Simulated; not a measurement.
MgSc2S4 (spinel, Fd-3m) at seven volumes, PBEsol in a plane-wave PAW code, shape and atoms relaxed at each. One row is withheld.

```json
[
 {"V (Å³/atom)": "19.249", "P (GPa)": "8.60", "gap on the k-mesh (eV)": "1.31"},
 {"V (Å³/atom)": "19.883", "P (GPa)": "5.28", "gap on the k-mesh (eV)": "1.37"},
 {"V (Å³/atom)": "20.518", "P (GPa)": "?", "gap on the k-mesh (eV)": "?"},
 {"V (Å³/atom)": "21.152", "P (GPa)": "0.00", "gap on the k-mesh (eV)": "1.46"},
 {"V (Å³/atom)": "21.787", "P (GPa)": "-2.08", "gap on the k-mesh (eV)": "1.50"},
 {"V (Å³/atom)": "22.421", "P (GPa)": "-3.86", "gap on the k-mesh (eV)": "1.53"},
 {"V (Å³/atom)": "23.056", "P (GPa)": "-5.38", "gap on the k-mesh (eV)": "1.56"}
]
```

Problem. Fit the shown pressures and predict the withheld one.

Solution. P = (3/2)B₀(x^(7/2) − x^(5/2))[1 + (3/4)(B′ − 4)(x − 1)] with x = (V₀/V)^(2/3). Least squares on the six rows gives V₀ = 21.152 Å³/atom, B₀ = 74.8 GPa, B′ = 4.20. At V = 20.518, x = 1.0205 and P = 2.43 GPa. The run itself gave 2.42 GPa.

Problem. Do the same for the gap.

Solution. A parabola in y = ln(V/V₀) gives E_g = 1.46 + (1.4)y + (-3)y² eV; at y = -0.0304 that is 1.42 eV. The run gave 1.42 eV.

The first step of the workflow began from a Materials Project structure, measured or hypothetical; the Crystallography Open Database files this formula in space group No. 227, but the cells were not matched. Whether it is the stable phase at ambient conditions was not checked. The PBEsol relaxation kept the symmetry of its start; its stability against distortions is not shown here. The run is not spin-polarised.

Potentials: the later of the program's two PAW sets.
